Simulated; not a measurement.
## A decomposition energy, worked out: InBiSe2

The calculation used an electronic-structure code, DFT PBE, scalar-relativistic, plane waves, PAW. Settings: cutoff 420 eV, Γ-centred meshes spaced at most about 0.3 Å⁻¹, and about 0.25 Å⁻¹ or finer for metals (2π included), Gaussian smearing. No spin polarisation.

The zero of energy is the elements' standard structures at the same level; no fitted shifts are applied.

Temperature and zero-point effects are left out. No dispersion correction is applied, so the spacing and binding between layers, chains or molecules are poorly described (Bi2Se3 R-3m, InSe R3m). These runs have no spin–orbit coupling, which can matter for Bi. The reference form of Se is held partly by dispersion forces, which this level lacks.

A trial structure of InBiSe2 (reached from: perovskite family, infinite layers; relaxed: space group P4/mmm (No. 123), a = 5.846 Å, c = 3.121 Å) has a formation energy of 0.001 eV/atom. At its composition the lowest mixture among the elements and 18 reference phases computed alike (known compounds that weren't computed, and may change it: In9Se14) consists of these:

| phase | source | ΔE_f (eV/atom) |
| --- | --- | --- |
| Bi (solid) | element | 0.000 |
| Bi2Se3 (R-3m) | Materials Project | -0.392 |
| InSe (R3m) | Materials Project | -0.526 |

**Question.** Write the balanced decomposition and find its energy per atom, per formula unit and per mole of formula units.

**Answer.** Balancing In, Bi and Se gives 3 InBiSe2 → Bi + Bi2Se3 + 3 InSe. The left side holds 12 atoms, and the products take 1/12 (Bi), 5/12 (Bi2Se3) and 6/12 (InSe) of them. The mixture therefore lies at 1/12 × (0.000) + 5/12 × (-0.392) + 6/12 × (-0.526) = -0.426 eV/atom. The reaction energy is -0.426 − (0.001) = -0.427 eV/atom. Times 4 atoms that is -1.708 eV per InBiSe2, and times 96.485 it is -165 kJ per mole of InBiSe2. Decomposition is downhill, so the trial structure is unstable against this mixture.
